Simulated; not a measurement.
ZnInGaO4 in space group R3m (No. 160; Pearson symbol hR7), an ordered model of a crystal in which Zn and Ga really share their sites at random, at seven volumes, the unnamed program at the LDA level (PAW), shape and atoms relaxed at each. One row is withheld.

```csv
V (Å³/atom),P (GPa),gap on the k-mesh (eV)
10.279,21.86,1.70
10.618,?,?
10.956,6.11,1.44
11.295,-0.01,1.32
11.634,-5.20,1.19
11.973,-9.59,1.08
12.312,-13.30,0.98
```

### Question
Fit the shown pressures and predict the withheld one.

### Answer
Third-order Birch–Murnaghan: P = (3/2)B₀(x^(7/2) − x^(5/2))[1 + (3/4)(B′ − 4)(x − 1)] with x = (V₀/V)^(2/3). Least squares on the six rows gives V₀ = 11.294 Å³/atom, B₀ = 187.4 GPa, B′ = 4.53. At V = 10.618, x = 1.0420 and P = 13.31 GPa. The run itself gave 13.33 GPa.

### Question
Do the same for the gap.

### Answer
A parabola in y = ln(V/V₀) gives E_g = 1.31 + (-4.0)y + (1)y² eV; at y = -0.0617 that is 1.57 eV. The run gave 1.57 eV.

The LDA relaxation kept the symmetry of its start. Scalar-relativistic: spin–orbit coupling is off unless named, which matters more the heavier the elements.

Potentials: the later of the program's two PAW sets.
